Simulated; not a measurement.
Sn2SeS as one 4-atom ordering (P4/mmm) on the rocksalt lattice at its r2SCAN geometry, run in a plane-wave code at 2 levels of theory. No spin polarisation and no zero-point or thermal motion; the cell was built from a prototype and may be hypothetical.

The r2SCAN input:
```yaml
crystal:
  lattice:
    - [4.1743298409, 0.0, 0.0]
    - [0.0, 4.1743298409, 0.0]
    - [0.0, 0.0, 5.9301221301]
  atoms:
    - { symbol: S, position: [0.0, 0.0, 0.0] }
    - { symbol: Sn, position: [0.0, 0.0, 0.5] }
    - { symbol: Se, position: [0.5, 0.5, 0.5] }
    - { symbol: Sn, position: [0.5, 0.5, 0.0] }
kpoints:
  mp_grid: { grid: [6, 6, 4] }
  band_path:
    path:
      - [0.0, 0.0, 0.0]
      - [0.0, 0.5, 0.0]
      - [0.5, 0.5, 0.0]
      - [0.0, 0.0, 0.5]
      - [0.0, 0.5, 0.5]
      - [0.5, 0.5, 0.5]
      - [0.053385, -0.5, 0.497965]
      - [-0.067708, -0.5, 0.494466]
      - [0.05, 0.5, 0.5]
    npoints: 1
hamiltonian:
  xc: r2scan
scf:
  occupations: { method: fermi_dirac, width: 0.02 }
  n_extra_bands: 5
output:
  forces: true
  stress: true
  eigenvalues: true
```

Main results, then, where recorded, the levels near the gap in eV from the Fermi energy (columns number the bands from 0), one row a point of the path (Γ, X, M, Z, R, A, (0.053, -1/2, 0.498), (-0.068, -1/2, 0.494), R–A (0.10)):
```
Crystal: 4 atoms, lattice volume = 103.333 Å³
Symmetry: 16 space group operations
Space group: P4/mmm (ITA 123)
```
```
Basis set: ecut = 500 eV, 2629 PW (Γ)
Bands: 30, of which v1, the nominal top of the filled ones, is band 25 counted from 1 (24 counted from 0)
k-points: 30 of 144
Free energy (F): -18462.769546 eV
Fermi energy:    9.277618 eV
--- Stress (GPa, compression-positive) ---
       -0.019740       0.000000       0.000000
        0.000000      -0.019740       0.000000
        0.000000       0.000000      -0.028053
  P = ⅓ Tr σ = -0.0225 GPa (-0.225 kbar)
```
```tsv
band_21	band_22	band_23	band_24	band_25	band_26	band_27
-4.525	-3.110	-3.110	-3.068	2.847	4.215	4.357
-3.002	-2.904	-1.171	-0.884	0.817	1.020	1.345
-4.595	-4.550	-4.550	-4.422	2.837	2.837	4.856
-3.836	-3.836	-2.401	-2.221	1.686	1.970	3.701
-2.831	-2.778	-0.334	-0.171	0.171	0.321	0.866
-5.470	-5.470	-1.705	-1.341	1.295	1.302	4.081
-2.914	-2.876	-0.207	-0.157	-0.135	-0.010	0.947
-2.939	-2.905	-0.325	-0.262	-0.137	0.072	1.002
-2.909	-2.871	-0.221	-0.118	-0.105	-0.028	0.936
```

With r2SCAN the bands overlap by 0.02 eV (counted from 1, band 25 peaks at R–A (0.10 of the way from R) and band 26 bottoms out at k = (-0.068, -1/2, 0.494)): no gap.

HSE06. Against the first input these blocks differ (the band path and keys that only write files left aside):
```yaml
kpoints:
  mp_grid: { grid: [4, 4, 4] }
hamiltonian:
  xc: hse06
```

```
Basis set: ecut = 420 eV, 1963 PW (Γ)
Bands: 30, of which v1, the nominal top of the filled ones, is band 25 counted from 1 (24 counted from 0)
k-points: 18 of 64
Exchange kernel: α = 0.2500, screened, ω = 0.2079 Å⁻¹, Wigner–Seitz truncation, v(0) = 1041.0492 eV·Å³, q-mesh 4×4×4
hybrid outer 1: dexx = +1.165e-2 eV, tail = 1.40e-4 eV
hybrid outer 2: dexx = +1.891e-6 eV, tail = 6.76e-8 eV, Δε = 3.40e-3 eV
Free energy (F): -18431.154262 eV
Internal energy: -18431.154245 eV  (E = F + TS)
E sigma→0 (E₀):  -18431.154253 eV
Entropy (-TS):   -0.000017 eV (-0.004 meV/atom)
Fermi energy:    9.203703 eV
--- Stress (GPa, compression-positive) ---
       -0.367228       0.000000       0.000000
        0.000000      -0.367228       0.000000
        0.000000       0.000000      -1.049770
  P = ⅓ Tr σ = -0.5947 GPa (-5.947 kbar)
```
```tsv
band_21	band_22	band_23	band_24	band_25	band_26	band_27
-4.871	-3.344	-3.344	-3.301	2.897	4.634	4.780
-3.278	-3.134	-1.284	-0.954	0.919	1.161	1.596
-4.925	-4.903	-4.903	-4.787	2.899	2.899	5.276
-4.147	-4.147	-2.601	-2.383	1.903	2.208	3.747
-3.076	-3.005	-0.292	-0.141	0.141	0.298	1.083
-5.931	-5.931	-1.874	-1.454	1.524	1.539	4.350
-3.177	-3.123	-0.167	-0.154	-0.149	0.034	1.164
-3.203	-3.153	-0.340	-0.278	-0.082	0.125	1.218
-3.171	-3.117	-0.172	-0.124	-0.120	0.014	1.153
```

With HSE06 the bands overlap by 0.03 eV (counted from 1, band 25 peaks at R–A (0.10 of the way from R) and band 26 bottoms out at k = (0.053, -1/2, 0.498)): no gap. (A hybrid can keep a metallic filling that it started from; no other start was tried.) With the atoms held, the mean pressure is -0.6 GPa (compression positive). The stress of a hybrid is loosely converged here.

The hybrids run on coarser meshes, which limits their stresses and small splittings of levels.

Totals of different functionals can't be compared.

Spin-orbit coupling is left out, which matters wherever the heavy atoms make up the band edges.

The meshes of the hybrids are coarse, so their gaps aren't converged to the digits shown.

Timing: 5 timed runs behind this (inputs of 4 atoms) needed 6.3 s to 2.2 min of wall time each (median 19 s), on 2 threads (processor not recorded). For example: r2SCAN single point, 9 s; r2SCAN relaxation, 24 s; HSE06 single point, 2.2 min. Launch command: `dft run input.yaml --threads 2 --pin off --max-ram 2211MiB --backend cpu --events-out ev --progress --plain --runs-dir out`. The times give a sense of scale, and aren't a controlled comparison. The program was a development build.
